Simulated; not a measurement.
A starting guess for Ge:

```
CELL_PARAMETERS angstrom
     -5.19462     5.19462     5.19462
      5.19462    -5.19462     5.19462
      5.19462     5.19462    -5.19462
ATOMIC_POSITIONS crystal
  Ge 0.00000 0.00000 0.00000
  Ge 0.27146 0.27146 0.27146
  Ge 0.00000 0.00000 0.72854
  Ge 0.00000 0.72854 0.00000
  Ge 0.72854 0.00000 0.00000
  Ge 0.50000 0.25000 0.75000
  Ge 0.50000 0.75000 0.25000
  Ge 0.75000 0.50000 0.25000
  Ge 0.25000 0.50000 0.75000
  Ge 0.25000 0.75000 0.50000
  Ge 0.75000 0.25000 0.50000
  Ge 0.44082 0.44082 0.16589
  Ge 0.27493 0.27493 0.83411
  Ge 0.72507 0.55918 0.00000
  Ge 0.55918 0.72507 0.00000
  Ge 0.16589 0.44082 0.44082
  Ge 0.83411 0.27493 0.27493
  Ge 0.00000 0.72507 0.55918
  Ge 0.00000 0.55918 0.72507
  Ge 0.44082 0.16589 0.44082
  Ge 0.27493 0.83411 0.27493
  Ge 0.55918 0.00000 0.72507
  Ge 0.72507 0.00000 0.55918
```

Problem. What pressure and largest force component does plane-wave PAW r²SCAN find here?

Solution. 2.1 GPa and 0.42 eV/Å.

Problem. Cell and atoms are relaxed under the start's symmetry. What changes?

Solution. The volume grows by 2.6 % and the energy changes by -10 meV/atom; space group I-43m. Structure at the end of this first relaxation, on a 4×4×4 k-mesh:
```
CELL_PARAMETERS angstrom
     -5.23994     5.23994     5.23994
      5.23994    -5.23994     5.23994
      5.23994     5.23994    -5.23994
ATOMIC_POSITIONS crystal
  Ge 0.00000 0.00000 0.00000
  Ge 0.27087 0.27087 0.27087
  Ge 0.00000 0.00000 0.72913
  Ge 0.00000 0.72913 0.00000
  Ge 0.72913 0.00000 0.00000
  Ge 0.50000 0.25000 0.75000
  Ge 0.50000 0.75000 0.25000
  Ge 0.75000 0.50000 0.25000
  Ge 0.25000 0.50000 0.75000
  Ge 0.25000 0.75000 0.50000
  Ge 0.75000 0.25000 0.50000
  Ge 0.44033 0.44033 0.16930
  Ge 0.27103 0.27103 0.83070
  Ge 0.72897 0.55967 0.00000
  Ge 0.55967 0.72897 0.00000
  Ge 0.16930 0.44033 0.44033
  Ge 0.83070 0.27103 0.27103
  Ge 0.00000 0.72897 0.55967
  Ge 0.00000 0.55967 0.72897
  Ge 0.44033 0.16930 0.44033
  Ge 0.27103 0.83070 0.27103
  Ge 0.55967 0.00000 0.72897
  Ge 0.72897 0.00000 0.55967
```

The start of the workflow was typed in or built on a structure type; neither database checked (COD, Materials Project) lists it. It is not the phase usual at ambient conditions (space group No. 227). The r²SCAN relaxation kept the symmetry of its start; whether a distortion lowers the energy is not shown.

Potentials: the later of the program's two PAW sets.
